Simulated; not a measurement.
Polymorphs of Ga$_{2}$O$_{3}$, each relaxed with plane-wave PAW PBEsol:

A: corundum (R-3c)
a = 5.0010 Å, b = 5.0010 Å, c = 13.4489 Å, α = 90.00°, β = 90.00°, γ = 120.00°

```tsv
atom	site	symmetry	x	y	z
Ga	12c	3.	0.0000	0.0000	0.1443
O	18e	.2	0.3028	0.3028	0.7500
```

B: C2/m
a = 12.2788 Å, b = 3.0474 Å, c = 5.8097 Å, α = 90.00°, β = 103.71°, γ = 90.00°

```json
[
 {"atom": "Ga", "site": "4i", "symmetry": "m", "x": "0.1588", "y": "0.5000", "z": "0.3145"},
 {"atom": "Ga", "site": "4i", "symmetry": "m", "x": "0.0904", "y": "0.0000", "z": "0.7953"},
 {"atom": "O", "site": "4i", "symmetry": "m", "x": "0.4963", "y": "0.0000", "z": "0.2559"},
 {"atom": "O", "site": "4i", "symmetry": "m", "x": "0.1732", "y": "0.0000", "z": "0.5628"},
 {"atom": "O", "site": "4i", "symmetry": "m", "x": "0.1653", "y": "0.0000", "z": "0.1095"}
]
```

Put the candidates in order of energy per atom at 0 K, lowest first, for PBEsol.

B (+0 meV/atom), A (+7 meV/atom)

Give each one's gap.

A 2.70 eV; B 2.22 eV.

All cells were relaxed under the symmetry of their starts (and spin orders); stability against distortions was not tested throughout. Spin–orbit coupling is left out wherever it is not named.

Energies hold the estimated change up to a 700 eV cutoff; steps of a few meV lie near the error of the meshes.

Potentials: the earlier of the program's two PAW sets. The files were generated under PBE; for other functionals the program regenerates the frozen cores, and for LDA and PBEsol the local potential too.
